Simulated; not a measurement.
RbCaH$_{3}$ (cubic perovskite, Pm-3m) under volume change, the unnamed program at the LDA level (PAW), scaled uniformly.

```tsv
V (Å³/atom)	E − E(relaxed) (meV/atom)	P (GPa)	gap on the k-mesh (eV)
15.486	14.4	3.25	2.69
15.996	6.0	2.00	2.74
16.507	1.4	0.93	2.79
17.017	0.0	-0.01	2.83
17.528	1.3	-0.82	2.87
18.038	5.1	-1.52	2.90
18.549	10.9	-2.13	2.92
```

Question: What does a third-order Birch–Murnaghan fit give for V₀, B₀ and B′?

Answer: V₀ = 17.01 Å³/atom, B₀ = 29.0 GPa, B′ = 3.7.

Question: How does the gap respond to pressure near equilibrium?

Answer: dE_g/d ln V ≈ 1.3 eV, so dE_g/dP = −(dE_g/d ln V)/B₀ ≈ -44 meV/GPa (for the gap sampled on this mesh).

The workflow started from a Materials Project entry (that database holds measured and hypothetical structures alike); the Crystallography Open Database files this formula in space group No. 221, but the cells were not matched. Whether it is the stable phase at ambient conditions was not checked. The cell was relaxed with LDA under the symmetry of its start; phonons on a q-mesh show no instability. Scalar-relativistic: spin–orbit coupling is off unless named, which matters more the heavier the elements.

Potentials: the later of the program's two PAW sets.
